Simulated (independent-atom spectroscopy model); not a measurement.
**Electron backscattering and penetration of TlCu₂Se₂O₁₀**

Material: TlCu₂Se₂O₁₀, density 4.548 g/cm³ (from a DFT-relaxed cell). Monte Carlo simulation with 6000 electron tracks, free-atom Dirac elastic cross sections and the Joy-Luo stopping power; no straggling, secondaries or channelling.

Input settings:

```yaml
task: "sem"
elements: ["Tl", "Cu", "Se", "O"]
counts: [1, 2, 2, 10]
density: 4.548   # g/cm^3
beam_energy: [3, 5, 20]   # keV
tilt: 0   # deg
```

Beam tilt 0° from the normal.

| beam (keV) | backscatter coefficient | mean exit energy / beam energy | depth holding 99 % of tracks (nm) | median deposition depth (nm) | radius holding 90 % of exits (nm) |
| --- | --- | --- | --- | --- | --- |
| 3 | 0.29 | 0.69 | 110 | 34 | 49 |
| 5 | 0.30 | 0.69 | 230 | 71 | 110 |
| 20 | 0.32 | 0.70 | 2000 | 630 | 1100 |

Run: 0.75 s of CPU time on 1 thread of Intel(R) Xeon(R) Processor @ 2.60GHz (shared host), peak memory 0.87 GiB.
